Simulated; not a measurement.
Ag$_{3}$P$_{11}$:
```
CELL_PARAMETERS angstrom
      6.46007     3.76395     0.00000
     -6.46007     3.76395     0.00000
     -3.16050     0.00000     5.69975
ATOMIC_POSITIONS crystal
  Ag 0.29324 0.70676 0.03412
  Ag 0.58991 0.41009 0.80084
  Ag 0.99788 0.00212 0.00345
  P  0.81016 0.18984 0.03751
  P  0.48899 0.51101 0.04429
  P  0.08405 0.91595 0.73514
  P  0.77548 0.73264 0.53305
  P  0.26736 0.22452 0.53305
  P  0.91320 0.38689 0.50818
  P  0.61311 0.08680 0.50818
  P  0.05663 0.39238 0.26972
  P  0.60762 0.94337 0.26972
  P  0.81015 0.65178 0.26158
  P  0.34822 0.18985 0.26158
```

Relaxed with PBEsol.

Problem. Give charges and volumes of the independent atoms from Bader basins, PBEsol (plane waves, PAW).

Solution. 

```tsv
atom	Bader charge (e)	Bader volume (Å³)
Ag1	+0.14	22.6
Ag2	+0.11	21.2
Ag3	+0.14	20.9
P4	-0.07	18.8
P5	-0.07	20.9
P6	-0.12	20.3
P7	-0.04	18.0
P9	+0.03	21.6
P11	-0.03	18.1
P13	-0.03	18.4
```

Space group Cm. The workflow started from a Materials Project entry (that database holds measured and hypothetical structures alike); the Crystallography Open Database files this formula in space group No. 8, but the cells were not matched. Its standing as an ambient phase is unchecked. The cell was relaxed with PBEsol under the symmetry of its start; whether a distortion lowers the energy is not shown. No spin polarisation was allowed.

Potentials: the later of the program's two PAW sets.
